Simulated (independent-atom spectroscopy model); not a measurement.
## Angle-resolved photoemission from 0.87 nm W on Si

Model calculation of the angle-resolved photoelectron peak ratio of a uniform film on a substrate, with effective attenuation lengths from TPP-2M inelastic mean free paths (nominal band gaps) corrected for elastic scattering by the single-scattering albedo, Dirac-Hartree-Slater cross sections, magic-angle geometry in the dipole approximation. Angles are from the surface normal. Film W (19.15 g/cm³) on Si (2.33 g/cm³), photon energy 1253.6 eV, peaks W 4d5/2 (film) and Si 2s (substrate).

Attenuation lengths: 1.08 nm for the film peak in the film, 1.16 nm for the substrate peak in the film and 2.33 nm in the substrate.

The ratio is R = R∞·[1 − exp(−d/(L_f cos θ))]/exp(−d/(L_s cos θ)), with L_f and L_s the first two lengths and R∞ = 5.437 the ratio of the bulk signals, which holds the third.

| emission angle (°) | film/substrate ratio |
| --- | --- |
| 0 | 6.36 |
| 10 | 6.50 |
| 20 | 6.95 |
| 30 | 7.82 |
| 40 | 9.41 |
| 45 | 10.7 |
| 50 | 12.5 |
| 55 | 15.2 |
